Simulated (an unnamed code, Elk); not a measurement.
## Core holes on Hg in Cd₂Hg

```xyz
6
Lattice="-2.0090 2.0090 4.2909 2.0090 -2.0090 4.2909 4.0180 4.0180 -8.5817" Properties=species:S:1:pos:R:3 pbc="T T T"
Cd    0.0000    0.0000    2.8681
Cd    2.0090    2.0090   -1.4228
Cd    0.0000    0.0000    5.7136
Cd    2.0090    2.0090    1.4228
Hg    0.0000    0.0000    0.0000
Hg    2.0090    2.0090   -4.2909
```

The cell is Materials Project entry mp-11299, used as a structure alone.

Computed with Elk 11.2.3 (with local patches); functional PBEsol, scalar-relativistic. Settings: a Γ-centred 7×7×7 k mesh, Fermi–Dirac smearing of 0.082 eV, R·Kmax = 7, lmax = 8, sphere radii Cd 2.47, Hg 2.66 bohr, no spin polarisation. Methods: all-electron APW+lo with Dirac cores.

Spin–orbit coupling is left out of the bands (the Dirac cores keep it), which matters for the heavy atoms. Elk's basis wasn't converged run by run.

Part or all of an electron is taken from a core state of atom 5 (Hg) and put into the lowest empty bands, so the cell stays neutral. The hole repeats at 5.1 Å and is shared by both spins, which makes its energy higher than that of a spin-polarised hole, most of all for deep s shells.

| hole | ground-state level below the Fermi level (eV) | ΔE per electron (eV) | level below the new Fermi level (eV) | valence charge drawn into the sphere (e) |
| --- | --- | --- | --- | --- |
| 0.50 in 4f7/2 | 91.51 | 95.45 | 99.53 | ? |
| 1.00 in 4f7/2 | 91.51 | ? | 107.96 | 0.728 |
| 1.00 in 4f5/2 | 95.71 | 103.88 | 112.42 | 0.728 |

Q: Fill in "valence charge drawn into the sphere (e)" for the row "0.50 in 4f7/2".

A: 0.371.

Q: Fill in "ΔE per electron (eV)" for the row "1.00 in 4f7/2".

A: 99.56.

Q: Which two entries should agree by Slater's transition-state argument, and do they?

A: The level at half a hole and the energy of the whole hole: 99.53 against 99.56 eV, a difference of -0.03 eV. The whole hole costs 8.0 eV more than the depth of the ground-state level.

Q: What spin–orbit splitting do the two whole holes give?

A: 4.33 eV, against 4.20 eV between the ground-state levels.

Q: What does the unnamed code give on PAW files with a hole dataset, in the same cell and mesh (cutoff 420 eV, files made under PBE, valence without spin)?

A: 4d 353.36 eV, 3d 2317.41 eV, 2p 12923.55 eV, 4f 100.74 eV. For p, d and f shells these are weighted means of the spin–orbit lines, which lie above the line of higher j. The two programs treat the hole's spin and the core's relativity in different ways, so their absolute values needn't agree.

Q: Replace the atom by Tl (the equivalent core). How alike is the screening?

A: The sphere gains 0.774 e over the ground state, against 0.728 e of valence charge with the whole hole.

The d density of states in the atom's sphere (states/eV, from each run's Fermi level), which dipole absorption from the hole's shell reaches:

```
E (eV)  ground state  whole hole    Z+1
  -1.0         0.039       0.015  0.015
  -0.5         0.033       0.015  0.015
   0.0         0.030       0.021  0.021
   0.5         0.037       0.030  0.029
   1.0         0.050       0.033  0.033
   1.5         0.052       0.032  0.032
   2.0         0.049       0.032  0.032
   2.5         0.044       0.035  0.034
   3.0         0.046       0.040  0.040
   3.5         0.053       0.038  0.038
   4.0         0.050       0.034  0.034
   4.5         0.042       0.035  0.034
   5.0         0.042       0.045  0.044
   5.5         0.054       0.053  0.053
   6.0         0.057       0.048  0.048
   6.5         0.050       0.044  0.043
   7.0         0.048       0.054  0.054
   7.5         0.058       0.065  0.064
   8.0         0.065       0.067  0.067
   8.5         0.064       0.061  0.061
   9.0         0.059       0.055  0.055
   9.5         0.053       0.052  0.052
```

Wall times with 6 atoms in the input: unnamed code (2 runs), 34 to 70 s each. They ran on 2 threads of Arm Neoverse V2. The times give a sense of scale. The hosts were shared, and the unnamed code was a development build.
